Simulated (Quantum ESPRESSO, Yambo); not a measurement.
Quasiparticle gap of WSe2 monolayer at +2 % uniaxial strain

```
WSe2
1.0
    3.33669     0.00000     0.00000
   -1.66835     2.83300     0.00000
    0.00000     0.00000    16.30000
Se W
2 1
Direct
  0.99951   0.99903   0.89812
  0.99951   0.99903   0.10188
  0.33430   0.66861   0.00000
```

The PBEsol cell relaxed from Materials Project entry mp-1821 was given a uniaxial strain of +2 % along x, the other axes held, and the atoms were relaxed again, with the Coulomb interaction truncated along z.

Starting point: PBE (stringent potentials; pw.x of Quantum ESPRESSO, ONCV potentials, no spin-orbit coupling). G0W0 in Yambo: 6×6×1 Γ-centred k mesh, bands 20 to 161 and a 8 Ry block in the screening, 161 bands in G with the Bruneval-Gonze terminator, plasmon pole fitted at 27.2 eV, slab-truncated Coulomb interaction, stochastic integration of W near q = 0.

| Quantity | Value |
|---|---|
| PBE gap along the band path | 1.56 eV |
| PBE gap between the mesh's edge points ((0.333, 0.333) → (0.333, 0.333)) | 1.56 eV |
| G0W0 gap between the same points | 2.35 eV |

| k point | band | E PBE (eV) | E QP (eV) | shift (eV) | Z |
|---|---|---|---|---|---|
| Γ | VB | -0.30 | -0.46 | -0.16 | 0.75 |
| Γ | CB | 2.92 | 3.63 | 0.72 | 0.75 |
| (0, -0.5) | VB | -0.93 | -1.25 | -0.32 | 0.75 |
| (0, -0.5) | CB | 2.42 | 3.25 | 0.83 | 0.74 |
| (0.333, 0.333) | VB | 0.00 | -0.09 | -0.09 | 0.75 |
| (0.333, 0.333) | CB | 1.56 | 2.26 | 0.70 | 0.74 |

Energies count from the PBE valence-band maximum.

Convergence of the G0W0 settings was not tested.

Without spin-orbit coupling, band edges of such heavy elements can be off by tenths of an eV.
